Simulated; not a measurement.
In plane-wave PAW r²SCAN, CsGeI$_{3}$ in the trigonal phase (R3m; I on 9b, Cs on 3a, Ge on 3a) relaxes to a = 8.435 Å, c = 10.767 Å. Cs has 12 nearest neighbours from 4.22 Å (cuboctahedral). Against the elements it lies at -0.94 eV/atom, with no fitted shifts.

The Kohn–Sham gap is 1.10 eV (direct). The valence maximum lies at T and the conduction minimum at T. Electrons at the band edge weigh 0.11, 0.54, 0.54 mₑ (principal values). The hole mass is 0.12, 0.19, 0.19 mₑ (principal values).

The bulk modulus is 9.5 GPa. Bader charges are I -0.52, Cs +0.87, Ge +0.71 e.

The workflow started from an entry of the Crystallography Open Database (COD, 293 K). Its standing as an ambient phase is unchecked. The r²SCAN relaxation kept the symmetry of its start; its stability against distortions is not shown here. The references are the lowest solids computed at this level, not always the standard phases. Scalar-relativistic: spin–orbit coupling is off unless named, which matters more the heavier the elements.

Potentials: the later of the program's two PAW sets.
